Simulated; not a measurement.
The relaxed structure here is a generated cell of Zr: the first start was made by a random draw of sites in a space group, and the end was not matched to a known phase here, so it may be hypothetical. Known forms of Zr include space group No. 194.

The end point of a relaxation of Zr. Space group Pmmm (No. 47). These are r2SCAN (plane waves to 500 eV, PAW, scalar-relativistic) values and carry that method's errors.

```cif
data_Zr3
_chemical_formula_sum 'Zr3'
_space_group_name_H-M_alt 'Pmmm'
_space_group_IT_number 47
_space_group_name_Hall '-P 2 2'
_cell_length_a 3.00505
_cell_length_b 4.95874
_cell_length_c 5.45955
_cell_angle_alpha 90.000
_cell_angle_beta 90.000
_cell_angle_gamma 90.000
loop_
_atom_site_label
_atom_site_type_symbol
_atom_site_symmetry_multiplicity
_atom_site_Wyckoff_symbol
_atom_site_fract_x
_atom_site_fract_y
_atom_site_fract_z
_atom_site_occupancy
Zr1 Zr 1 f 0.50000 0.50000 0.00000 1
Zr2 Zr 1 c 0.00000 0.00000 0.50000 1
Zr3 Zr 1 h 0.50000 0.50000 0.50000 1
```

```json
{
 "volume_per_atom": "27.12 Å³",
 "band_gap": "zero (metallic)",
 "Density of states at the Fermi level": "about 1.2 states/eV/atom (0.05 eV Fermi–Dirac broadening, 15×10×9 k-mesh)",
 "shortest_distances": "Zr–Zr 2.73 Å",
 "k-mesh": "15×10×9"
}
```

Band energies at high-symmetry points (eV from the Fermi level; labels of this space group; no spin-orbit coupling), from −5 eV up to 1.3 eV:

```
point                                              energies
-----  ----------------------------------------------------
Γ                   -2.90 -2.46 -2.03 -1.33 -0.40 1.10 1.16
X      -2.84 -1.53 -0.87 -0.40 -0.39 -0.30 -0.26 -0.02 1.02
S                       -3.17 -2.75 -2.64 -1.98 -1.22 -0.52
Y       -3.66 -2.74 -1.99 -1.55 -0.75 -0.49 -0.24 0.50 1.08
Z         -4.08 -2.95 -2.66 -1.63 -0.60 0.00 0.17 0.98 1.20
U                  -1.66 -1.24 -1.19 -0.57 -0.52 -0.09 0.41
R                  -2.51 -2.47 -1.81 -1.54 -1.10 -0.67 0.86
T                  -2.60 -2.57 -2.11 -1.58 -0.54 -0.23 0.51
```

The calculation was run without spin polarisation, so it does not test for magnetism.

The run could not lower the symmetry of its start; a shaken copy of this end point relaxes with r2SCAN to Cmcm (No. 63), 0.85 eV/atom lower.
